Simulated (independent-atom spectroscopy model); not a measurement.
X-ray reflectivity of TiN / Ta / MgO

Calculated: specular X-ray reflectivity by Parratt recursion with Névot-Croce roughness and Henke factors; no beam divergence or background; θ is the grazing angle of incidence, not 2θ. Photon energy 17479.3 eV; layers from the top.

| layer | density (g/cm³) | thickness (nm) | roughness of its top (nm) |
| --- | --- | --- | --- |
| TiN | 4.53 | 21.6 | 0.77 |
| Ta | 16.04 | 9.04 | 0.77 |
| MgO | 3.58 | substrate | 0.61 |

| θ (°) | log₁₀ R |
| --- | --- |
| 0.06 | -0.01 |
| 0.07 | -0.01 |
| 0.08 | -0.01 |
| 0.09 | -0.01 |
| 0.1 | -0.01 |
| 0.11 | -0.02 |
| 0.12 | -0.02 |
| 0.13 | -0.03 |
| 0.14 | -0.06 |
| 0.15 | -0.14 |
| 0.16 | -0.36 |
| 0.17 | -0.17 |
| 0.18 | -0.13 |
| 0.19 | -0.16 |
| 0.2 | -0.24 |
| 0.21 | -0.34 |
| 0.22 | -0.35 |
| 0.23 | -0.33 |
| 0.24 | -0.36 |
| 0.25 | -0.47 |
| 0.26 | -0.67 |
| 0.27 | -0.93 |
| 0.28 | -1.11 |
| 0.29 | -1.22 |
| 0.3 | -1.38 |
| 0.31 | -1.72 |
| 0.32 | -2.28 |
| 0.33 | -2.52 |
| 0.34 | -2.25 |
| 0.35 | -2.19 |
| 0.36 | -2.28 |
| 0.37 | -2.25 |
| 0.38 | -2.05 |
| 0.39 | -1.88 |
| 0.4 | -1.81 |
| 0.41 | -1.86 |
| 0.42 | -2.02 |
| 0.43 | -2.27 |
| 0.44 | -2.50 |
| 0.45 | -2.57 |
| 0.46 | -2.56 |
| 0.47 | -2.62 |
| 0.48 | -2.84 |
| 0.49 | -3.30 |
| 0.5 | -4.32 |
| 0.51 | -4.03 |
| 0.52 | -3.52 |
| 0.53 | -3.43 |
| 0.54 | -3.54 |
| 0.55 | -3.60 |

The reflectivity stays below one half from 0.21° on. Away from its ends the grid shows 4 minima deeper than 0.02 in log₁₀ R, and log₁₀ R is -3.6 at 0.55°.
